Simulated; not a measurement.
LiH (rock salt, Fm-3m) at seven volumes, plane-wave PAW HSE06, scaled uniformly. One row is withheld.

| V (Å³/atom) | P (GPa) |
|---|---|
| 7.201 | ? |
| 7.439 | 2.64 |
| 7.676 | 1.27 |
| 7.914 | 0.06 |
| 8.151 | -1.00 |
| 8.388 | -1.94 |
| 8.626 | -2.76 |

Q: Fit the shown pressures and predict the withheld one.

A: P = (3/2)B₀(x^(7/2) − x^(5/2))[1 + (3/4)(B′ − 4)(x − 1)] with x = (V₀/V)^(2/3). Least squares on the six rows gives V₀ = 7.926 Å³/atom, B₀ = 37.5 GPa, B′ = 3.26. At V = 7.201, x = 1.0660 and P = 4.20 GPa. The run itself gave 4.22 GPa.

The HSE06 relaxation kept the symmetry of its start.

Potentials: the later of the program's two PAW sets.
